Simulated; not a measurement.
Ti$_{2}$N:
Space group P4₂/mnm (No. 136); a = b = 4.9022 Å, c = 3.0034 Å, α = β = γ = 90.00°

```
atom  site  symmetry       x       y       z
----  ----  --------  ------  ------  ------
Ti      4f      m.2m  0.2971  0.2971  0.0000
N       2a      m.mm  0.0000  0.0000  0.0000
```

Relaxed with PBEsol.

### Question
Which orbitals make up the states near the Fermi level in PBEsol in a plane-wave PAW code?

### Answer
Within 0.5 eV of the Fermi level: Ti 3d 90 %. Projections are on Löwdin-orthogonalised atomic valence shells; empty p or d shells of many metals are not among them.

### Question
Tabulate the density of states.

### Answer
States/eV per cell of 6 atoms, in 0.25 eV bins, energy from the Fermi level.

```csv
E (eV),total,Ti 3d,N 2p,Ti 4s
-7.85,0.00,0.00,0.00,0.00
-7.60,0.00,0.00,0.00,0.00
-7.35,0.00,0.00,0.00,0.00
-7.10,0.00,0.00,0.00,0.00
-6.85,0.00,0.00,0.00,0.00
-6.60,1.04,0.28,0.58,0.12
-6.35,3.00,0.84,1.66,0.34
-6.10,5.04,1.27,2.81,0.69
-5.85,5.65,1.28,3.25,0.81
-5.60,2.72,0.68,1.60,0.31
-5.35,3.36,0.91,2.04,0.25
-5.10,5.60,1.49,3.62,0.31
-4.85,7.85,2.10,5.31,0.19
-4.60,6.08,1.57,4.23,0.07
-4.35,3.77,0.81,2.76,0.04
-4.10,3.09,0.56,2.37,0.02
-3.85,0.55,0.11,0.42,0.00
-3.60,0.26,0.07,0.16,0.02
-3.35,0.22,0.09,0.05,0.06
-3.10,0.28,0.14,0.02,0.09
-2.85,0.40,0.22,0.03,0.13
-2.60,0.56,0.31,0.04,0.17
-2.35,0.76,0.45,0.05,0.23
-2.10,1.12,0.69,0.06,0.31
-1.85,1.77,1.23,0.08,0.38
-1.60,6.18,5.16,0.15,0.65
-1.35,5.85,4.99,0.15,0.47
-1.10,8.41,6.91,0.16,0.72
-0.85,4.17,3.43,0.12,0.31
-0.60,4.32,3.69,0.12,0.22
-0.35,3.48,3.09,0.10,0.14
-0.10,2.85,2.58,0.10,0.10
0.15,2.72,2.44,0.12,0.10
0.40,2.86,2.60,0.11,0.09
0.65,4.08,3.73,0.15,0.11
0.90,5.64,5.20,0.21,0.10
1.15,4.96,4.52,0.25,0.07
1.40,4.56,4.16,0.22,0.09
1.65,5.47,5.10,0.19,0.09
1.90,6.35,5.96,0.18,0.10
2.15,6.75,6.33,0.23,0.07
2.40,8.44,7.90,0.30,0.08
2.65,7.76,7.29,0.29,0.07
2.90,6.20,5.88,0.17,0.08
3.15,7.65,7.28,0.19,0.09
3.40,5.21,4.76,0.25,0.08
3.65,5.24,4.41,0.40,0.14
```

Space group P4_2/mnm (anti-rutile). The workflow started from a Materials Project entry (that database holds measured and hypothetical structures alike); the Crystallography Open Database files this formula in space group No. 136, but the cells were not matched. Whether it is the stable phase at ambient conditions was not checked. Symmetry was held in the PBEsol relaxation; of distortions, only those at the zone centre were tested. The run is not spin-polarised.

Potentials: the later of the program's two PAW sets.
